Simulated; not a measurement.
Ag2F:
```cif
data_Ag2F
_chemical_formula_sum 'Ag2 F1'
_space_group_name_H-M_alt 'P-3m1'
_space_group_IT_number 164
_space_group_name_Hall '-P 3 2"'
_cell_length_a 3.04580
_cell_length_b 3.04580
_cell_length_c 5.78982
_cell_angle_alpha 90.000
_cell_angle_beta 90.000
_cell_angle_gamma 120.000
loop_
_atom_site_label
_atom_site_type_symbol
_atom_site_symmetry_multiplicity
_atom_site_Wyckoff_symbol
_atom_site_fract_x
_atom_site_fract_y
_atom_site_fract_z
_atom_site_occupancy
Ag1 Ag 2 d 0.66667 0.33333 0.30807 1
F1 F 1 a 0.00000 0.00000 0.00000 1
```

Relaxed with PBE.

Problem. Decompose the optical modes at the zone centre into irreducible representations, and say which are infrared and Raman allowed.

Solution. Point group -3m: Γ_opt = A1g + A2u + Eg + Eu. Infrared: A2u, Eu. Raman: A1g, Eg.

Problem. Assign frequencies (DFPT, plane-wave PAW PBE).

Solution. Eg 77, Eu 96, A1g 180, A2u 229 cm⁻¹.

The first step of the workflow began from a Materials Project structure, measured or hypothetical; the Crystallography Open Database files this formula in space group No. 164, but the cells were not matched. Whether it is the stable phase at ambient conditions was not checked. The PBE relaxation kept the symmetry of its start; of distortions, only those at the zone centre were tested. The run is not spin-polarised. With an odd number of electrons in the cell and no spin polarisation, the count alone makes it a metal. As this level gives no gap, phonon frequencies hold no LO–TO term and depend on the k-mesh and smearing (Fermi–Dirac, 0.1 eV here).

Potentials: the later of the program's two PAW sets.
